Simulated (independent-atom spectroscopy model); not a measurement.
Ion backscattering of ZrMn₆Sn₆

Material: ZrMn₆Sn₆, density 7.602 g/cm³ (from a DFT-relaxed cell). Calculated for a thin film: kinematic factor at the mean atomic weight, Rutherford cross section in the laboratory frame with L'Ecuyer screening, area = atoms × cross section. Energy loss, isotope splitting and nuclear resonances are left out, resolution is ideal, and atoms about as light as the ion give no peak.

Conditions: 2 MeV ⁴He ions, scattering angle 170°.

```
energy (keV)  assignment  relative intensity  kinematic factor  cross section (b/sr)
        1497          Mn                24.9            0.7485                 0.811
        1680          Zr                10.7            0.8401                  2.08
        1749          Sn               100.0            0.8747                  3.25
```
